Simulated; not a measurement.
Crystals of one structure type (zinc blende) and one family of elements, relaxed and computed with plane-wave PAW LDA.

| crystal | gap (eV) | ε∞ |
|---|---|---|
| BP | 1.14 | 9.18 |
| AlP | 1.42 | 8.33 |
| GaN | 1.96 | ? |
| BN | 4.39 | 4.57 |

Problem. Fit a straight line to ln ε∞ against ln E_g and predict the withheld value.

Solution. Least squares on the 3 shown rows: ln ε∞ = -0.52 × ln E_g + (2.292), with a scatter of 1 %. For GaN this gives 6.97. The run itself gave 5.76, outside the scatter: the line misses something about this case.

All cells were relaxed under the symmetry of their starts (and spin orders); stability against distortions was not tested throughout. Scalar-relativistic: spin–orbit coupling is off unless named, which matters more the heavier the elements.

Potentials: the earlier of the program's two PAW sets. The files were generated under PBE; for other functionals the program regenerates the frozen cores, and for LDA and PBEsol the local potential too.
